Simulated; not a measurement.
## SnClF and its competing phases

All numbers below come from DFT PBE, scalar-relativistic, plane waves, PAW. All cells share a 420 eV cutoff and Γ-centred k meshes spaced at most about 0.3 Å⁻¹ (2π included). No spin polarisation.

Formation energies are uncorrected and refer to the elements' standard structures at the same level (Cl₂, F₂ as molecules). The references include grey tin.

These are static total energies at zero pressure. No dispersion correction is applied, so the spacing and binding between layers, chains or molecules are poorly described (Pnma), and this can change margins and order among such cells.

The competitors are the elements and 12 reference phases of this chemical system (from databases or known types, among them ClF, ClF3, ClF5, Sn2ClF3, Sn3F8, SnCl, SnCl2, SnCl4), relaxed at the same level; other known phases may be missing.

The candidate was reached from: random cell.

```
Sn Cl F
1.0
     5.32366    0.00000    0.00000
     0.00000    2.42064    3.11567
     0.00000   -2.42064    3.11567
Sn Cl F
1 1 1
Direct
  0.00000 0.70414 0.70414
  0.50000 0.78500 0.78500
  0.00000 0.05993 0.05993
```

Task: Is it stable, and against what?

Result: Not the lowest form: another structure of the same formula lies lower. Its formation energy is -1.481 eV/atom. The lowest competing phase at this composition is this:

| phase | space group | source | share of atoms | ΔE_f (eV/atom) |
| --- | --- | --- | --- | --- |
| SnClF | Pnma (No. 62) | COD | 1.0000 | -1.673 |

The candidate lies 192 meV/atom above this phase. The candidate matches no cell in the subsets of the Crystallography Open Database and the Materials Project at hand. It is metastable at best. Whether it is a true minimum wasn't tested by phonons.
